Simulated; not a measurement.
# A decomposition energy, worked out: MgTlSe

Computed with an electronic-structure code, DFT PBE, scalar-relativistic, plane waves, PAW. All cells share a 420 eV cutoff and Γ-centred k meshes spaced at most about 0.3 Å⁻¹ (about 0.25 or finer for metals, 2π included). No spin polarisation.

Energies over the elements count from the elements' standard structures at the same level, with no fitted energy shifts.

These are static total energies at zero pressure. These runs have no spin–orbit coupling, which can matter for Tl. In MgTlSe P4/mmm an odd number of electrons in the primitive cell allows no gap without spin; a larger cell or a magnetic state could open one. The reference form of Se is held partly by dispersion forces, which this level lacks.

A trial structure of MgTlSe (reached from: random cell; relaxed: space group P4/mmm (No. 123), a = 3.670 Å, c = 7.046 Å) has a formation energy of -0.394 eV/atom. At its composition the lowest mixture among the elements and 7 reference phases computed alike (others may be missing) consists of these:

```csv
phase,source,ΔE_f (eV/atom)
Tl (solid),element,-0.001
MgSe (P6_3mc),Materials Project,-1.261
```

The lowest database cell of Tl (-0.001) lies slightly below the reference, hence the non-zero entry.

Problem. Write the balanced decomposition and find its energy per atom, per formula unit and per mole of formula units.

Solution. Balancing Mg, Tl and Se gives MgTlSe → Tl + MgSe. The left side holds 3 atoms, and the products take 1/3 (Tl) and 2/3 (MgSe) of them. The mixture therefore lies at 1/3 × (-0.001) + 2/3 × (-1.261) = -0.841 eV/atom. The reaction energy is -0.841 − (-0.394) = -0.447 eV/atom. Times 3 atoms that is -1.341 eV per MgTlSe, and times 96.485 it is -129 kJ per mole of MgTlSe. Decomposition is downhill, so the trial structure is unstable against this mixture.
